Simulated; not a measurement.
# How far is this HgBr2 from the hull?

Computed with DFT PBE, scalar-relativistic, plane waves, PAW. Settings: cutoff 420 eV, Γ-centred meshes spaced at most about 0.3 Å⁻¹, and about 0.25 Å⁻¹ or finer for metals (2π included), Gaussian smearing. No spin polarisation.

Formation energies are uncorrected and refer to the elements' standard structures at the same level. The references include crystalline Br and crystalline Hg.

These are static total energies at zero pressure. No dispersion correction is applied, so the spacing and binding between layers, chains or molecules are poorly described (I4/mmm, Cmc2_1), and this can change margins and order among such cells. Spin–orbit coupling, which can matter for Hg, is left out. The reference form of Br is held partly by dispersion forces, which this level lacks.

The competitors are the elements and 3 reference phases of this chemical system (from databases or known types: HgBr, HgBr2, HgBr3), relaxed at the same level; other known phases may be missing.

The candidate was reached from: Ba2Cd type (I4/mmm).

Space group I4/mmm (No. 139). a = 3.616 Å, b = 3.616 Å, c = 14.569 Å, α = 90.00°, β = 90.00°, γ = 90.00°
| atom | site | symmetry | x | y | z |
| --- | --- | --- | --- | --- | --- |
| Hg | 2a | 4/mmm | 0.0000 | 0.0000 | 0.0000 |
| Br | 4e | 4mm | 0.5000 | 0.5000 | 0.1182 |

**Question.** Where does it stand against these competitors?

**Answer.** Not the lowest form: another structure of the same formula lies lower. Its formation energy is -0.067 eV/atom. The lowest competing phase at this composition is this:

| phase | space group | source | share of atoms | ΔE_f (eV/atom) |
| --- | --- | --- | --- | --- |
| HgBr2 | Cmc2_1 (No. 36) | COD | 1.0000 | -0.488 |

The candidate lies 0.42 eV/atom above this phase. The candidate matches no cell in the subsets of the Crystallography Open Database and the Materials Project at hand. The margin is far too high for a likely synthesis.
